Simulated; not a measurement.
CuGe₂N₃:
```yaml
crystal:
  lattice:
    - [4.73353, -2.72567, 0.00000]
    - [4.73353, 2.72567, 0.00000]
    - [0.00000, 0.00000, 5.17477]
  atoms:
    - { symbol: Cu, position: [0.67054, 0.32946, 0.99639] }
    - { symbol: Cu, position: [0.32946, 0.67054, 0.49639] }
    - { symbol: Ge, position: [0.33201, 0.99520, 0.00815] }
    - { symbol: Ge, position: [0.66799, 0.00480, 0.50815] }
    - { symbol: Ge, position: [0.00480, 0.66799, 0.00815] }
    - { symbol: Ge, position: [0.99520, 0.33201, 0.50815] }
    - { symbol: N, position: [0.33383, 0.03198, 0.64423] }
    - { symbol: N, position: [0.66617, 0.96802, 0.14423] }
    - { symbol: N, position: [0.96802, 0.66617, 0.64423] }
    - { symbol: N, position: [0.03198, 0.33383, 0.14423] }
    - { symbol: N, position: [0.68737, 0.31263, 0.61086] }
    - { symbol: N, position: [0.31263, 0.68737, 0.11086] }
```

Relaxed with PBEsol. Special points in fractions of this cell's reciprocal vectors: Γ (0.000, 0.000, 0.000); Y (0.500, 0.500, 0.000); F0 (0.333, 0.667, 0.000); Δ0 (-0.333, 0.333, 0.000); Z (0.000, 0.000, 0.500); B0 (-0.333, 0.333, 0.500); G0 (0.333, 0.667, 0.500); T (0.500, 0.500, 0.500); S (0.000, 0.500, 0.000); R (0.000, 0.500, 0.500).

Problem. List the band energies nearest the Fermi level at these points for PBEsol (plane waves, PAW).

Solution. In eV from the Fermi level; about four levels below and three above (degenerate sets whole), none deeper than 8.9 eV; points with the same levels are listed once.

| k | below | above |
|---|---|---|
| Γ | -0.60 -0.48 -0.19 -0.05 | 2.33 3.20 3.23 |
| Y | -0.85 -0.66 -0.39 -0.14 | 1.96 3.20 3.43 |
| F0 | -0.90 -0.60 -0.32 -0.05 | 2.26 2.57 3.11 |
| Z | -0.80 -0.80 -0.80 -0.80 -0.29 -0.29 | 2.25 2.25 2.50 2.50 |
| B0 | -0.71 -0.71 -0.31 -0.31 | 2.35 2.35 2.70 2.70 |
| T | -0.93 -0.93 -0.33 -0.33 | 2.24 2.24 3.57 3.57 |
| S | -0.95 -0.80 -0.35 -0.08 | 2.32 2.69 3.45 |
| R | -0.62 -0.62 -0.28 -0.28 | 2.42 2.42 3.05 3.05 |

Space group Cmc2_1. The workflow started from a Materials Project entry (that database holds measured and hypothetical structures alike); the Crystallography Open Database copy checked does not list it. Its standing as an ambient phase is unchecked. Symmetry was held in the PBEsol relaxation; whether a distortion lowers the energy is not shown. The run is not spin-polarised. PBEsol gives no gap here (9 × 9 × 8 mesh): the wide spaces between the levels below and above at single points are not a band gap. Semilocal functionals tend to make gaps too small, so the missing gap may be the functional's doing. The Fermi level of a semimetal is unsure by some 0.05 eV on such meshes. Spin–orbit coupling is left out wherever it is not named.

Potentials: the later of the program's two PAW sets.
